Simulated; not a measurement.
Input:

Input:
```yaml
crystal:
  lattice:
    - [0.0, 2.3451097347, 2.3451097347]
    - [2.3451097347, 0.0, 2.3451097347]
    - [2.3451097347, 2.3451097347, 0.0]
  atoms:
    - { symbol: O, position: [0.0, 0.0, 0.0] }
    - { symbol: Cd, position: [0.5, 0.5, 0.5] }
kpoints:
  mp_grid: { grid: [9, 9, 9] }
hamiltonian:
  xc: hse06
  pseudopotentials: { kind: paw }
scf:
  occupations: { method: gaussian, width: 0.05 }
relax:
  f_tol: 0.01
  max_steps: 60
  cell: { stress_tol: 0.03 }
output: { eigenvalues: true }
```

Output (shortened):

```
Pseudopotential: O, paw, valence charge 6
Pseudopotential: Cd, paw, valence charge 20
Functional definition: HSE06
Crystal: 2 atoms, lattice volume = 25.794 Å³
Basis set: ecut = 420 eV, 531 PW (Γ), exchange–correlation on 48×48×48 points (8 copies of the dense FFT grid, shifted against one another)
Bands: 17, of which v1, the nominal top of the filled ones, is band 13 counted from 1 (12 counted from 0)
Symmetry: 48 space group operations
Space group: Fm-3m (ITA 225), of the structure as read, at distance tolerance 3.0e-5 Å
k-points: 35 of 729
SCF 1 converged in 7 iterations: F = -8821.413093 eV  dr2 = 2.90e-14
Crystal: 2 atoms, lattice volume = 25.794 Å³
Exchange kernel: α = 0.2500, screened, ω = 0.2079 Å⁻¹, Wigner–Seitz truncation, v(0) = 1046.9262 eV·Å³, q-mesh 9×9×9, nearest image of the exchange supercell L …
Frozen-core exchange: fock
SCF 2 stopped early in 7 iterations: F = -8824.875106 eV  dr2 = 6.83e-7
hybrid outer 1: dexx = +1.252e-2 eV, tail = 3.48e-5 eV
Crystal: 2 atoms, lattice volume = 25.794 Å³
Exchange kernel: α = 0.2500, screened, ω = 0.2079 Å⁻¹, Wigner–Seitz truncation, v(0) = 1046.9262 eV·Å³, q-mesh 9×9×9, nearest image of the exchange supercell L …
Frozen-core exchange: fock
SCF 3 stopped early in 5 iterations: F = -8824.875082 eV  dr2 = 2.17e-11
hybrid outer 2: dexx = +3.162e-7 eV, tail = 2.27e-8 eV, Δε = 3.22e-3 eV (about 9.83e-5 eV left of the loop's levels)
Crystal: 2 atoms, lattice volume = 25.794 Å³
Exchange kernel: α = 0.2500, screened, ω = 0.2079 Å⁻¹, Wigner–Seitz truncation, v(0) = 1046.9262 eV·Å³, q-mesh 9×9×9, nearest image of the exchange supercell L …
Frozen-core exchange: fock
SCF 4 converged in 5 iterations: F = -8824.875082 eV  dr2 = 3.96e-13
  Residual-converged pass: the last iteration was solved by the pass's rule, and is the pass (adopted …
hybrid outer 3: dexx = +3.404e-10 eV, tail = 9.41e-12 eV, Δε = 1.52e-4 eV (about 4.85e-6 eV left of the loop's levels)
relax step   1: F+E_penalty+E_count = -8824.87508196 eV  Δ(F+E_penalty+E_count) = +0.000e0 eV  max|allowed force component| = 0.0 eV/Å  Δτ_max = 0.0000 Å  P = +1.464 GPa  Ω = 25.794 Å³  (24 SCF iters, accepted)
Crystal: 2 atoms, lattice volume = 26.102 Å³
Exchange kernel: α = 0.2500, screened, ω = 0.2079 Å⁻¹, Wigner–Seitz truncation, v(0) = 1046.9267 eV·Å³, q-mesh 9×9×9, nearest image of the exchange supercell L …
Frozen-core exchange: fock
SCF 5 stopped early in 5 iterations: F = -8824.874610 eV  dr2 = 9.36e-6
hybrid outer 1: dexx = +1.768e-2 eV, tail = 9.65e-5 eV
Crystal: 2 atoms, lattice volume = 26.102 Å³
Exchange kernel: α = 0.2500, screened, ω = 0.2079 Å⁻¹, Wigner–Seitz truncation, v(0) = 1046.9267 eV·Å³, q-mesh 9×9×9, nearest image of the exchange supercell L …
Frozen-core exchange: fock
SCF 6 stopped early in 6 iterations: F = -8824.875099 eV  dr2 = 3.44e-11
hybrid outer 2: dexx = +8.507e-7 eV, tail = 7.90e-8 eV, Δε = 4.41e-3 eV (about 1.51e-4 eV left of the loop's levels)
Crystal: 2 atoms, lattice volume = 26.102 Å³
Exchange kernel: α = 0.2500, screened, ω = 0.2079 Å⁻¹, Wigner–Seitz truncation, v(0) = 1046.9267 eV·Å³, q-mesh 9×9×9, nearest image of the exchange supercell L …
Frozen-core exchange: fock
SCF 7 converged in 4 iterations: F = -8824.875099 eV  dr2 = 3.42e-12
  Residual-converged pass: ⟨swp⟩=4.0  Hψ=1584  notcnv=0  max |occ|·‖R‖ = 1.0e-8 eV (tolerance 1.0e-8 eV)  dr2=3.05e-12  dr2_onsite=2.65e-12  max |Δocc| = 5.1e-48
hybrid outer 3: dexx = +3.226e-10 eV, tail = 2.70e-11 eV, Δε = 8.04e-5 eV (about 3.42e-6 eV left of the loop's levels)
relax step   2: F+E_penalty+E_count = -8824.87509916 eV  Δ(F+E_penalty+E_count) = -1.720e-5 eV  max|allowed force component| = 0.0 eV/Å  Δτ_max = 0.0000 Å  P = -0.340 GPa  Ω = 26.102 Å³  energy of the carried Pulay correction = -1.047e-3 eV  (15 SCF iters, accepted)
Crystal: 2 atoms, lattice volume = 26.044 Å³
Exchange kernel: α = 0.2500, screened, ω = 0.2079 Å⁻¹, Wigner–Seitz truncation, v(0) = 1046.9266 eV·Å³, q-mesh 9×9×9, nearest image of the exchange supercell L …
Frozen-core exchange: fock
SCF 8 stopped early in 5 iterations: F = -8824.875343 eV  dr2 = 3.35e-7
hybrid outer 1: dexx = +6.426e-4 eV, tail = 3.48e-6 eV
Crystal: 2 atoms, lattice volume = 26.044 Å³
Exchange kernel: α = 0.2500, screened, ω = 0.2079 Å⁻¹, Wigner–Seitz truncation, v(0) = 1046.9266 eV·Å³, q-mesh 9×9×9, nearest image of the exchange supercell L …
Frozen-core exchange: fock
SCF 9 converged in 6 iterations: F = -8824.875360 eV  dr2 = 2.05e-13
  Residual-converged pass: ⟨swp⟩=4.0  Hψ=1584  notcnv=0  max |occ|·‖R‖ = 9.8e-9 eV (tolerance 1.0e-8 eV)  dr2=1.84e-13  dr2_onsite=1.60e-14  max |Δocc| = 5.0e-47
hybrid outer 2: dexx = +3.104e-8 eV, tail = 2.84e-9 eV, Δε = 8.57e-4 eV (about 2.92e-5 eV left of the loop's levels)
Crystal: 2 atoms, lattice volume = 26.044 Å³
Exchange kernel: α = 0.2500, screened, ω = 0.2079 Å⁻¹, Wigner–Seitz truncation, v(0) = 1046.9266 eV·Å³, q-mesh 9×9×9, nearest image of the exchange supercell L …
Frozen-core exchange: fock
SCF 10 converged in 2 iterations: F = -8824.875360 eV  dr2 = 1.79e-12
  Residual-converged pass: ⟨swp⟩=3.1  Hψ=1441  notcnv=0  max |occ|·‖R‖ = 9.8e-9 eV (tolerance 1.0e-8 eV)  dr2=1.78e-12  dr2_onsite=7.98e-13  max |Δocc| = 4.1e-50
hybrid outer 3: dexx = +1.000e-11 eV, tail = 5.68e-12 eV, Δε = 1.52e-5 eV (about 1.57e-6 eV left of the loop's levels), ΔF = 0.0 eV/Å (tail inf)
relax step   3: F+E_penalty+E_count = -8824.87536049 eV  Δ(F+E_penalty+E_count) = -2.613e-4 eV  max|allowed force component| = 0.0 eV/Å  Δτ_max = 0.0000 Å  P = -0.005 GPa  Ω = 26.044 Å³  energy of the carried Pulay correction = -8.488e-4 eV  (13 SCF iters, accepted)
Crystal: 2 atoms, lattice volume = 26.044 Å³
Exchange kernel: α = 0.2500, screened, ω = 0.2079 Å⁻¹, Wigner–Seitz truncation, v(0) = 1046.9266 eV·Å³, q-mesh 9×9×9, nearest image of the exchange supercell L …
Frozen-core exchange: fock
SCF 11 stopped early in 5 iterations: F = -8824.876226 eV  dr2 = 2.36e-11
hybrid outer 1: dexx = +6.360e-7 eV, tail = 1.42e-8 eV
Crystal: 2 atoms, lattice volume = 26.044 Å³
Exchange kernel: α = 0.2500, screened, ω = 0.2079 Å⁻¹, Wigner–Seitz truncation, v(0) = 1046.9266 eV·Å³, q-mesh 9×9×9, nearest image of the exchange supercell L …
Frozen-core exchange: fock
SCF 12 converged in 4 iterations: F = -8824.876226 eV  dr2 = 4.97e-13
  Residual-converged pass: ⟨swp⟩=4.0  Hψ=1614  notcnv=0  max |occ|·‖R‖ = 9.9e-9 eV (tolerance 1.0e-8 eV)  dr2=4.55e-13  dr2_onsite=2.36e-14  max |Δocc| = 2.1e-44
hybrid outer 2: dexx = +1.135e-10 eV, tail = 3.50e-12 eV, Δε = 3.63e-5 eV (about 1.59e-6 eV left of the loop's levels)
the result that the run told at F = -8824.87622622 eV no longer stands: the run goes on from it, starts anew, ends without it, or has found it to be no result …
relax step   4: F+E_penalty+E_count = -8824.87622622 eV  Δ(F+E_penalty+E_count) = -8.657e-4 eV  max|allowed force component| = 0.0 eV/Å  Δτ_max = 0.0000 Å  P = +0.032 GPa  Ω = 26.044 Å³  stress off target by 3.23e-2 GPa  SCF on the basis re-selected at this …
Crystal: 2 atoms, lattice volume = 26.049 Å³
Exchange kernel: α = 0.2500, screened, ω = 0.2079 Å⁻¹, Wigner–Seitz truncation, v(0) = 1046.9267 eV·Å³, q-mesh 9×9×9, nearest image of the exchange supercell L …
Frozen-core exchange: fock
SCF 13 stopped early in 5 iterations: F = -8824.876208 eV  dr2 = 3.12e-9
hybrid outer 1: dexx = +5.937e-6 eV, tail = 3.25e-8 eV
Crystal: 2 atoms, lattice volume = 26.049 Å³
Exchange kernel: α = 0.2500, screened, ω = 0.2079 Å⁻¹, Wigner–Seitz truncation, v(0) = 1046.9267 eV·Å³, q-mesh 9×9×9, nearest image of the exchange supercell L …
Frozen-core exchange: fock
SCF 14 converged in 4 iterations: F = -8824.876208 eV  dr2 = 4.18e-13
  Residual-converged pass: ⟨swp⟩=4.0  Hψ=1656  notcnv=0  max |occ|·‖R‖ = 9.5e-9 eV (tolerance 1.0e-8 eV)  dr2=3.67e-13  dr2_onsite=2.25e-14  max |Δocc| = 8.8e-49
hybrid outer 2: dexx = +2.894e-10 eV, tail = 2.76e-11 eV, Δε = 8.30e-5 eV (about 2.89e-6 eV left of the loop's levels)
relax step   5: F+E_penalty+E_count = -8824.87620770 eV  Δ(F+E_penalty+E_count) = +1.852e-5 eV  max|allowed force component| = 0.0 eV/Å  Δτ_max = 0.0000 Å  P =  0.000 GPa  Ω = 26.049 Å³  energy of the carried Pulay correction = -1.910e-5 eV  (9 SCF iters, accepted)
Crystal: 2 atoms, lattice volume = 26.049 Å³
Exchange kernel: α = 0.2500, screened, ω = 0.2079 Å⁻¹, Wigner–Seitz truncation, v(0) = 1046.9267 eV·Å³, q-mesh 9×9×9, nearest image of the exchange supercell L …
Frozen-core exchange: fock
SCF 15 converged in 4 iterations: F = -8824.876228 eV  dr2 = 5.30e-12
hybrid outer 1: dexx = +9.351e-9 eV, tail = 4.41e-11 eV
Crystal: 2 atoms, lattice volume = 26.049 Å³
Exchange kernel: α = 0.2500, screened, ω = 0.2079 Å⁻¹, Wigner–Seitz truncation, v(0) = 1046.9267 eV·Å³, q-mesh 9×9×9, nearest image of the exchange supercell L …
Frozen-core exchange: fock
SCF 16 converged in 2 iterations: F = -8824.876228 eV  dr2 = 1.04e-13
  Residual-converged pass: ⟨swp⟩=3.0  Hψ=1348  notcnv=0  max |occ|·‖R‖ = 7.4e-9 eV (tolerance 1.0e-8 eV)  dr2=1.05e-13  dr2_onsite=1.49e-15  max |Δocc| = 1.2e-51
hybrid outer 2: dexx = +5.969e-13 eV, tail = 2.16e-13 eV, Δε = 2.41e-6 eV (about 2.05e-7 eV left of the loop's levels)
relax step   6: F+E_penalty+E_count = -8824.87622819 eV  Δ(F+E_penalty+E_count) = -2.049e-5 eV  max|allowed force component| = 0.0 eV/Å  Δτ_max = 0.0000 Å  P = +0.001 GPa  Ω = 26.049 Å³  stress off target by 8.29e-4 GPa  SCF on the basis re-selected at this …
hybrid SCF converged: 2 outer / 6 inner (+0 warm-up), last move |dexx| = 5.97e-13 eV, tail = 2.16e-13 eV
Stability not checked (fock_operator)
Free energy (F): -8824.876228 eV
Frozen-core exchange: fock
Harris-Foulkes:  -8824.876228 eV  (|F-HF|=1.82e-12)
Internal energy: -8824.876228 eV  (E = F + TS)
E sigma→0 (E₀):  -8824.876228 eV
Fermi energy:    12.009988 eV
--- Per-component energies (eV) ---
  E_band       = -422.569548
  E_kinetic    = 681.736881
  E_local      = -3046.904026  (includes V_loc(G=0)·N_el)
  E_nonlocal   = 83.633784
  E_hartree    = 1414.104538
  E_xc         = -199.885085
  E_vxc        = -249.942395  (∫ρ·V_xc dr)
  E_exx        = -107.691373  (= α·E_x^exact, valence–valence)
  E_paw        = -4190.539252  (= ΣΔE_a)
  E_vpaw       = -503.922499  (= ΣTr[D̂ρ^β])
  E_aug_tail   = 0.002375  (compensation charges beyond the density's cutoff)
  E_ewald      = -3458.705406
  E_core_change = -0.628665  (= ΣΔE_core)
  E_smearing   =  0.000000  (= −TS)
  E_closure    = 0.000000  (closes the sum)
  Σ components = -8824.876228   (vs F -8824.876228, Δ=0.00e0)
--- Forces (eV/Å), atoms counted from 1 ---
  atom   1  O      0.00000000     0.00000000     0.00000000
  atom   2  Cd     0.00000000     0.00000000     0.00000000
  max |Σ_I F_I| component: 0.0 eV/Å
--- Stress (GPa, compression-positive) ---
        0.000829       0.000000       0.000000
        0.000000       0.000829       0.000000
        0.000000       0.000000       0.000829
  P = ⅓ Tr σ = 0.0008 GPa (0.008 kbar)
--- Band table (eV; the first three rows and the last of 35) ---
  k-point 0: bands = ["-93.5199", "-53.2812", "-53.2812", "-53.2812", "-7.3383", "4.0434", "4.0434", "4.0434", "4.2950", "4.2950", "10.2094", "10.2094", "10.2094", "12.4747", "27.6489", "30.3237", "30.3237"]
  k-point 1: bands = ["-93.5198", "-53.2833", "-53.2815", "-53.2815", "-7.2511", "3.9972", "4.0547", "4.0547", "4.2244", "4.2244", "9.3418", "10.3792", "10.3792", "13.5381", "26.4498", "29.4632", "29.4632"]
  k-point 2: bands = ["-93.5194", "-53.2888", "-53.2824", "-53.2824", "-7.0219", "3.8224", "3.8586", "3.8586", "4.2960", "4.2960", "8.2603", "10.7931", "10.7931", "15.2008", "24.0687", "27.7310", "27.7310"]
  k-point 34: bands = ["-93.5183", "-53.2945", "-53.2923", "-53.2880", "-6.5804", "3.7969", "3.8701", "4.0119", "4.7021", "4.8402", "8.1785", "8.6240", "9.8788", "19.3911", "21.7769", "22.3971", "24.6464"]
--- Relaxed structure (4 steps of the walk, 4 accepted, 2 SCFs on fresh bases) ---
  F+E_penalty+E_count = -8824.87622819 eV   max|allowed force component| = 0.0 eV/Å   (the final SCF, on the basis selected at the relaxed cell)
  cell:  # Å, volume = 26.0495 Å³
    - [0.0, 2.352824949163464, 2.352824949163464]
    - [2.352824949163464, 0.0, 2.352824949163464]
    - [2.352824949163464, 2.352824949163464, 0.0]
  atoms:
    - { symbol: O, position: [0.0, 0.0, 0.0] }
    - { symbol: Cd, position: [0.49999999999999994, 0.49999999999999994, 0.49999999999999994] }
```

Cost: around 10 core-minutes (rough) on shared cores.

The HSE06 relaxation kept the symmetry of its start. Spin–orbit coupling is left out wherever it is not named.

Potentials: the later of the program's two PAW sets.

The program is a plane-wave DFT code.
